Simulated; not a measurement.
# Zone-centre phonons of FeB₂: input and output

These are results of DFT PBEsol, scalar-relativistic, plane waves, PAW, not measurements.

Launched with:
```bash
dft run input.yaml --threads 1 --pin off --max-ram 3072MiB --backend cpu --events-out ev --progress --plain --runs-dir out
```

Input (bare energies are in eV):
```yaml
crystal:
  lattice:
    - [3.0256052133, 0.0, 0.0]
    - [-1.5128026066, 2.6202509765, 0.0]
    - [0.0, 0.0, 2.6638876524]
  atoms:
    - { symbol: Fe, position: [0.0, 0.0, 0.0], spin: 0.65 }
    - { symbol: B, position: [0.3333333333, 0.6666666667, 0.5] }
    - { symbol: B, position: [0.6666666667, 0.3333333333, 0.5] }
basis:
  ecutwfc: 420
kpoints:
  mp_grid: { grid: [18, 18, 16] }
hamiltonian:
  xc: pbesol
scf:
  occupations: { method: gaussian, width: 0.2 }
output:
  eigenvalues: true
  populations: true
magnetization:
  spin_polarized: true
phonons:
  method: dfpt
  eigenvectors: true
```

Results section of the output:
```
--- Phonons (Γ-DFPT): 4 representative perturbations + reference, on 819 of 5184 k-points (Σ response iterations 12) ---
  k mesh reduced under 4 symmetry operations, with k and −k counted as one. Each operation leaves every solved displacement unchanged or reverses it
  ASR residual: 5.817e-5 → 0.000e0 eV/Å²; symmetrization residual: 1.932e-6 eV/Å²
  ASR residual per site (eV/Å²): 5.82e-5 5.44e-6 5.44e-6
  Γ frequencies (cm⁻¹): 0.00 0.00 0.00 302.17 377.85 377.85 527.74 805.74 805.74
  non-analytic LO–TO correction: not included (Born effective charges unavailable; polar crystals: no LO–TO splitting at Γ)
--- Löwdin populations: 3 sites ---
  site symbol q [e]    m [muB]
     0     Fe     15.3281     0.5981
     1      B      3.2990     0.0164
     2      B      3.2990     0.0164
  spilling = 0.003361 (of n_electrons = 22.000000)
```


In a metal, frequencies and elastic constants depend on the k mesh and the smearing, soft modes and shear constants most.

Cost: a run of the PBEsol phonon calculation behind this took 4.4 min (wall time) on one thread of Arm Neoverse V2, with a peak memory of 1.7 GiB. The host was shared with other jobs. The program was a development build.
